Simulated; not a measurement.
With PBE in a plane-wave PAW code, NbN in the NiAs type structure (P6_3/mmc) relaxes to a = 2.983 Å, c = 5.568 Å. Nb has 6 nearest neighbours from 2.21 Å (trigonal prismatic); N has 6 nearest neighbours from 2.21 Å (octahedral). Its formation energy from the elements is -1.11 eV/atom, with no fitted shifts.

Electronic character: metallic (no gap).

The bulk modulus is 3150 kbar.

The workflow started from a Materials Project entry (that database holds measured and hypothetical structures alike); the Crystallography Open Database files this formula in space group No. 194, but the cells were not matched. It is not the phase usual at ambient conditions (space group No. 225). The PBE relaxation kept the symmetry of its start; its stability against distortions is not shown here. The run is not spin-polarised. The references are the lowest solids computed at this level, not always the standard phases (solids in place of the gases). Spin–orbit coupling is left out wherever it is not named.

Potentials: the later of the program's two PAW sets.
